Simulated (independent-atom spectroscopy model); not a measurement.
## Simulated characterisation of BW₂

Density 17.1 g/cm³ (from a cell in the Crystallography Open Database); formula mass 379 g/mol; mass fractions B 2.9 %, W 97.1 %.

**Electron-excited X-ray lines.** Line intensities are computed for a thin foil, without absorption or detector efficiency. Only a fixed set of main lines is modelled (Kα, Kβ; from Sc Lℓ, Lη, Lα, Lβ1-4,6,15, Lγ1-3; from Gd Mα and Mβ, which are rough), and Siegbahn partners within 80 eV are merged at their weighted mean. Lines under 0.5 % are left out.

Conditions: 100 keV beam, spectrum up to 10 keV.

Peaks as energy (keV) (assignment, relative intensity): 0.183 (B Kα1,2, 9.6), 1.773 (W Mα1,2, 100.0), 1.834 (W Mβ, 31.5), 7.387 (W Lℓ, 2.4), 8.391 (W Lα1,2, 51.0), 8.724 (W Lη, 0.60), 9.525 (W Lβ4, 3.4), 9.612 (W Lβ6, 0.57), 9.672 (W Lβ1, 22.4), 9.819 (W Lβ3, 4.2), 9.960 (W Lβ2,15, 9.0).

**Photon attenuation.** Computed as the mass-weighted sum of elemental attenuation coefficients from the Elam tables.

```tsv
hν (keV)	μ/ρ (cm²/g)	half-value layer (mm)	photo (%)	coherent (%)	incoherent (%)
10	94.17	0.00430	95.4	4.6	0.1
17.48	90.59	0.00447	97.3	2.6	0.1
20	63.85	0.00635	96.8	3.1	0.1
23.2	43.23	0.00938	96.0	3.8	0.2
30	22.09	0.0184	94.3	5.3	0.4
34.2	15.63	0.0259	93.2	6.2	0.6
78.8	7.891	0.0514	95.3	3.3	1.3
100	4.314	0.0940	93.5	4.1	2.4
200	0.7654	0.530	81.2	6.7	12.1
511	0.1323	3.06	41.6	6.7	51.7
```

**Photoelectron survey.** Simulated without chemical shifts from Dirac-Slater cross sections, dipole angular factors and TPP-2M paths; analyser transmission is flat. The TPP-2M gap parameter is set to 0, which shortens the paths if the solid is an insulator. Listed are full shells bound by more than 14 eV, with kinetic energy above 150 eV and area above 1 % of the strongest (a doublet is listed only if both partners pass the cuts on binding and kinetic energy, and then whole if its stronger partner passes 1 %); Auger lines and the 2s levels of N, O and F are left out, and shallow levels are bands in real solids.

Conditions: photon energy 1486.7 eV, 54.7° between source and analyser.

```
binding energy (eV)  assignment  relative intensity
               31.4     W 4f7/2                63.1
               33.6     W 4f5/2                49.7
               36.8     W 5p3/2                 9.4
               45.3     W 5p1/2                 4.2
               75.6        W 5s                 4.3
              188.0        B 1s                 2.6
              243.5     W 4d5/2               100.0
              255.9     W 4d3/2                68.6
              423.6     W 4p3/2                48.2
              490.4     W 4p1/2                18.6
              594.1        W 4s                15.0
```
